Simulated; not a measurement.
**FeGe: computed property card**

FeGe:
```yaml
crystal:
  lattice:
    - [4.07515, 0.00000, 0.00000]
    - [0.00000, 4.07515, 0.00000]
    - [0.00000, 0.00000, 3.02887]
  atoms:
    - { symbol: Fe, position: [0.00000, 0.00000, 0.00000] }
    - { symbol: Ge, position: [0.50000, 0.00000, 0.50000] }
    - { symbol: Fe, position: [0.50000, 0.50000, 0.00000] }
    - { symbol: Ge, position: [0.00000, 0.50000, 0.50000] }
```
The run is spin-polarised; directions of the spins, atom by atom: ↑ 0 ↓ 0.

Space group P4/mmm (No. 123), nearly CsCl type; conventional cell a = 2.8816 Å, b = 2.8816 Å, c = 3.0289 Å, α = 90.00°, β = 90.00°, γ = 90.00°.

Method: the unnamed program at the r²SCAN level (PAW). Geometry: relaxed at this level of theory. Other levels are named where they apply.

**Cell and energy**

- Volume per atom = 12.57 Å³
- Density = 8.48 g/cm³
- Formation energy from the elements (no fitted shifts) = 0.27 eV/atom

**Electronic structure**

* **Electronic character**: metallic (no gap)
* **Density of states at the Fermi level**: 0.33 states/eV per atom (mean over ±0.08 eV)

**Magnetism**

- Magnetic order: antiferromagnetic
- Net moment: 0.00 μB per atom

**Mechanics**

* **Bulk modulus (Birch–Murnaghan fit)**: 91.5 GPa
* **Pressure derivative B′**: 5.5

**Charges**

- Bader charges = Fe +0.11, Ge -0.11 e

A made-up cell: these elements were put on the sites of a structure type; neither database checked (COD, Materials Project) lists it. COD files the formula under space group No. 198. Its standing as an ambient phase is unchecked. The cell lies within 0.15 Å of space group Pm-3m (CsCl type), so the lower symmetry may be a remainder of the relaxation or due to the spin order. The cell was relaxed with r²SCAN under the symmetry of its start, as lowered by the spin order; whether a distortion lowers the energy is not shown. The final state is antiferromagnetic, chosen from 4 collinear starts compared on coarse meshes (ties went to the first, and starts can fall back to one state), not a proven ground state. Other orbital occupations within this spin state were not tried. For itinerant 3d metals, meta-GGAs of the SCAN family and hybrids are commonly reported to give too large moments. Point labels and valley counts follow the cell and symmetry of the run, lower than the named group. The references are the lowest solids computed at this level, not always the standard phases. Scalar-relativistic: spin–orbit coupling is off unless named, which matters more the heavier the elements.

Potentials: the later of the program's two PAW sets.
